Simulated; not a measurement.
# Data sheet: KNbO3 (DFT)

KNbO₃:
```cif
data_KNbO3
_chemical_formula_sum 'Nb1 K1 O3'
_space_group_name_H-M_alt 'P4mm'
_space_group_IT_number 99
_space_group_name_Hall 'P 4 -2'
_cell_length_a 3.97535
_cell_length_b 3.97535
_cell_length_c 4.10736
_cell_angle_alpha 90.000
_cell_angle_beta 90.000
_cell_angle_gamma 90.000
loop_
_atom_site_label
_atom_site_type_symbol
_atom_site_symmetry_multiplicity
_atom_site_Wyckoff_symbol
_atom_site_fract_x
_atom_site_fract_y
_atom_site_fract_z
_atom_site_occupancy
Nb1 Nb 1 b 0.50000 0.50000 0.45237 1
K1 K 1 a 0.00000 0.00000 0.93524 1
O1 O 1 b 0.50000 0.50000 0.90161 1
O2 O 2 c 0.00000 0.50000 0.40839 1
```

Space group P4mm (No. 99); conventional cell a = b = 3.9754 Å, c = 4.1074 Å, α = β = γ = 90.00°.

Method: DFT-r²SCAN with PAW potentials. Geometry: relaxed at this level of theory. Other levels are named where they apply.

Cell and energy:

```yaml
volume_per_atom: 12.98 Å³
density: 4.60 g/cm³
Formation energy from the elements (no fitted shifts): -265 kJ/mol of atoms
```

Electronic structure:

```yaml
band_gap: 2.00 eV (indirect)
valence_band_maximum: at A
conduction_band_minimum: at Γ
smallest_direct_gap_on_the_standard_path: 2.90 eV
electron_effective_mass: 0.29, 0.29, 9.9 mₑ (principal values)
Electron effective mass with spin–orbit coupling: 0.30, 0.30, 9.2 mₑ (principal values)
Hole effective mass with spin–orbit coupling: 1.0, 1.0, 29 mₑ (principal values)
HSE06 gap on the r²SCAN cell: 2.90 eV
Gap with spin–orbit coupling: 2.00 eV
```

Dielectric response:

```yaml
Electronic dielectric constant ε∞ (DFPT): 5.40 (xx = yy), 4.42 (zz)
Born charges (a third of the trace): Nb +8.11, K +1.14, O -3.29 to -2.67 e
```

Phonons:

```yaml
Highest zone-centre frequency (without LO–TO term): 618 cm^-1
zone_centre_stability: unstable, softest mode 124i cm⁻¹
```

Charges:

```yaml
bader_charges: Nb +2.86, K +0.84, O -1.25 to -1.20 e
```

This is a known high-temperature phase of the composition, computed here at zero pressure and temperature. The r²SCAN relaxation kept the symmetry of its start. No spin polarisation was allowed. The references are the lowest solids computed at this level, not always the standard phases (solids in place of the gases). Spin–orbit coupling is left out wherever it is not named.

Potentials: the later of the program's two PAW sets.
